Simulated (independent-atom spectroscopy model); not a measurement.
**X-ray fluorescence of Al₈Fe₅**

Material: Al₈Fe₅, density 4.884 g/cm³ (from a DFT-relaxed cell). Calculated with the Sherman equation for a thick sample under monochromatic light: primary fluorescence only, ideal detector. Only a fixed set of main lines is modelled (Kα, Kβ; from Sc Lℓ, Lη, Lα, Lβ1-4,6,15, Lγ1-3; from Gd Mα and Mβ, which are rough), and Siegbahn partners within 80 eV are merged at their weighted mean. Lines under 1 keV or 0.3 % are left out.

Input settings:

```yaml
task: "xrf"
elements: ["Al", "Fe"]
counts: [8, 5]
density: 4.884   # g/cm^3
photon_energy: 20.216   # keV
incidence_angle: 45   # deg
take_off_angle: 45   # deg
```

Conditions: 20.216 keV photons, incidence 45°, take-off 45° from the surface.

| energy (keV) | assignment | relative intensity | depth (μm) |
| --- | --- | --- | --- |
| 6.400 | Fe Kα1,2 | 100.0 | 15 |
| 7.058 | Fe Kβ1,3 | 16.8 | 19 |

The depth is the 1/e sampling depth of each line in this geometry.

No peak is listed for Al: its lines are not excited, lie outside the range or fall under the cut.
